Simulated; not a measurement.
CuCl:
```
CELL_PARAMETERS angstrom
      0.00000     2.67873     2.67873
      2.67873     0.00000     2.67873
      2.67873     2.67873     0.00000
ATOMIC_POSITIONS crystal
  Cu 0.00000 0.00000 0.00000
  Cl 0.75000 0.75000 0.75000
```

Relaxed with r²SCAN.

Q: Map the electron localisation function on the plane through (0.000, 0.000, 0.000) spanned by u = [1, 0, 0] and v = [-1, 1, 1] in lattice vectors, from r²SCAN in a plane-wave PAW code.

A: x is the fraction of u, y of v (the angle between them is 90°; rows are the nearest grid lines); atoms in the plane: Cu at (0.00, 0.00), Cl at (0.50, 0.75).
```
y \ x   0.000  0.105  0.158  0.263  0.368  0.474  0.526  0.632  0.737  0.842  0.895   1.00
------  -----  -----  -----  -----  -----  -----  -----  -----  -----  -----  -----  -----
1.00    0.930  0.528  0.263  0.120  0.219  0.447  0.447  0.219  0.120  0.263  0.528  0.930
0.926   0.532  0.284  0.177  0.149  0.715  0.821  0.821  0.715  0.148  0.177  0.283  0.532
0.852   0.179  0.131  0.110  0.636  0.877  0.816  0.816  0.877  0.631  0.109  0.131  0.179
0.778   0.102  0.132  0.312  0.838  0.813  0.312  0.314  0.813  0.838  0.311  0.131  0.102
0.704   0.053  0.177  0.447  0.817  0.800  0.461  0.461  0.800  0.817  0.447  0.177  0.053
0.630   0.019  0.108  0.316  0.718  0.838  0.846  0.846  0.838  0.718  0.316  0.108  0.019
0.556   0.007  0.029  0.093  0.416  0.683  0.772  0.772  0.683  0.416  0.093  0.030  0.007
0.444   0.007  0.008  0.010  0.029  0.082  0.129  0.129  0.082  0.029  0.010  0.008  0.007
0.370   0.019  0.017  0.015  0.014  0.021  0.030  0.030  0.021  0.014  0.015  0.017  0.019
0.296   0.053  0.048  0.042  0.027  0.016  0.016  0.016  0.016  0.027  0.042  0.048  0.053
0.222   0.102  0.105  0.103  0.074  0.032  0.015  0.015  0.032  0.074  0.104  0.105  0.102
0.148   0.179  0.170  0.162  0.146  0.069  0.026  0.026  0.069  0.146  0.161  0.170  0.179
0.0741  0.532  0.300  0.224  0.153  0.097  0.083  0.083  0.097  0.153  0.224  0.301  0.532
0.000   0.930  0.528  0.263  0.120  0.219  0.447  0.447  0.219  0.120  0.263  0.528  0.930
```

The density is the valence pseudo-density with augmentation charge, so density and ELF within about 1 Å of a nucleus are not all-electron values.

Space group F-43m (zinc blende). Symmetry was held in the r²SCAN relaxation; phonons on a q-mesh show no instability. No spin polarisation was allowed.

Potentials: the later of the program's two PAW sets.
